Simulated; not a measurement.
**Field gradients at the nuclei in KMnAg3C6N6**

The cell is a measured structure from the Crystallography Open Database (COD), its atoms then relaxed with PBE in this cell.

Space group P312 (No. 149); a = 6.8431, c = 8.2137 Å, γ = 120.00°.

| site | Wyckoff | site symmetry | x | y | z |
| --- | --- | --- | --- | --- | --- |
| K | 1c | 3.2 | 0.3333 | 0.6667 | 0.0000 |
| Mn | 1a | 3.2 | 0.0000 | 0.0000 | 0.0000 |
| Ag | 3k | ..2 | 0.5066 | 0.0133 | 0.5000 |
| C | 6l | 1 | 0.3489 | 0.0058 | 0.2862 |
| N | 6l | 1 | 0.2552 | 0.9969 | 0.1649 |

One atom of each set is listed.

Computed with an electronic-structure code: DFT, PBE, plane waves and PAW, scalar-relativistic, collinear spin, 420 eV cutoff, Γ-centred 5×5×4 k-points, Fermi–Dirac smearing 0.05 eV. Start moments as typed (μB): 4 on each Mn, none on the rest.

Conventions: |V_zz| ≥ |V_yy| ≥ |V_xx|, η = (V_xx − V_yy)/V_zz, C_Q = eQV_zz/h.

41K: I = 3/2, Q = 73.40 mb; ⁵⁵Mn: I = 5/2, Q = 330.0 mb; ¹⁴N: I = 1, Q = 20.44 mb. Nuclear quadrupole moments: year-2017 set (Pyykkö).

| site | atoms | first shell | V_zz (10²¹ V/m²) | η | C_Q (MHz) |
| --- | --- | --- | --- | --- | --- |
| K | 1 | 6 N at 2.90 Å | 0.70 | 0.00 | 1.24 |
| Mn | 1 | 6 N at 2.22 Å | -0.41 | 0.00 | -3.30 |
| Ag | 3 | 2 C at 2.05 Å, angle 178°; also 2 N at 3.22 Å | -28.4 | 0.03 | – |
| C | 6 | 1 N at 1.17 Å, 1 Ag at 2.05 Å, angle 179°; also 1 K at 3.27 Å, 1 Mn at 3.34 Å | -5.70 | 0.05 | – |
| N | 6 | 1 C at 1.17 Å, 1 Mn at 2.22 Å, angle 159°; also 1 K at 2.90 Å, 1 Ag at 3.22 Å | -6.39 | 0.05 | -3.16 |

An axis of threefold or higher order runs through K and Mn, so V_zz lies along it and η is zero. At Ag V_zz points along the line of its two bonds (within 1°). At C V_zz points along the shorter of its two bonds, to N (within 2°). At N V_zz points along the shorter of its two bonds, to C (within 2°).

Ag, C have no stable isotope with a ground-state quadrupole moment in the table, so no C_Q is given.

Without spin–orbit coupling (the program notes it for Ag) the gradients can shift by some per cent, and by up to a factor of two, as the program warns. All moments are parallel here, as the start or the cell imposes; many such compounds order antiparallel, where fields and spin densities carried over to other atoms largely cancel. The magnetic order is the one that the run reached from its start moments, not necessarily the measured one.

The relaxation (4 steps) took 4.4 min of wall time (8.3 min of CPU time) and 1.3 GiB at its peak, on 2 threads of Intel Xeon Processor @ 2.50GHz (Skylake/Cascade Lake) (x86_64; 62 cores open to the job, memory cap 5.0 GiB, no GPU), a shared host with a load of 0.7 a core.
